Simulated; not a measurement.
A slice through CdTe (wurtzite). The slice is one period of a (1 -1 0 0) plane (indices of the conventional cell) through atoms, with edges u (4.63 Å) and v (7.60 Å, at 90° to u); positions are given as fractions (u, v).

Computed with r2SCAN (plane waves to 500 eV, PAW, scalar-relativistic). k mesh 8×8×5. Near the nuclei the fields are pseudised (PAW); where an atom keeps semicore shells as valence, they peak there. CdTe was relaxed with its symmetry unable to fall. Spin-orbit coupling is left out, though Te is heavy. This structure of CdTe comes from the Materials Project and wasn't matched to a measured cell, so whether it has been observed is unchecked; the measured ambient cells at hand have space group No. 216.

```
|@@%%##++==--::::....::::--==++##%%|
|####**++==--::........::--==++**##|
|++++++==--::....    ....::--==++++|
|======----::..        ..::----====|
|====----::....        ....::----==|
|====----::..            ..::----==|
|++++==--::....        ....::--==++|
|####++==--::............::--==++##|
|@@%%##++--::::........::::--++##%%|
|@@@@%%**==--::::::::::::--==**%%@@|
|@@@@%%**==----------------==**%%@@|
|@@%%##++==----------------==++##%%|
|####++==--------------------==++##|
|++++==------------------------==++|
|------::::::------------::::::----|
|::::::::::::::--------::::::::::::|
|..........::::::::::::::::........|
|        ......::::::::......      |
|          ................        |
|          ................        |
|..................................|
|::::::::......::::::::......::::::|
|------::::::::::::::::::::::::----|
|======----::::::::::::::::----====|
|++++++==------::::::::------==++++|
|####**++==----::::::::----==++**##|
|@@%%##++==----::::::::----==++##%%|
|@@@@##++==----::::::::----==++##@@|
```
Scale: ten equal steps from -1.86 (start of ' ') to 1.39 (end of '@'), in the order ' .:-=+*#%@'. Values: log₁₀ of the valence density in e/Å³. The map has 17 points along u (two characters each, u = 0 at the left) and 28 along v (v = 0 in the bottom row). The scale is logarithmic, as a density can span decades between atoms and voids.

Locate and name the atoms in the plane.

Cd at (0.00, 0.63); Te at (0.00, 0.00).
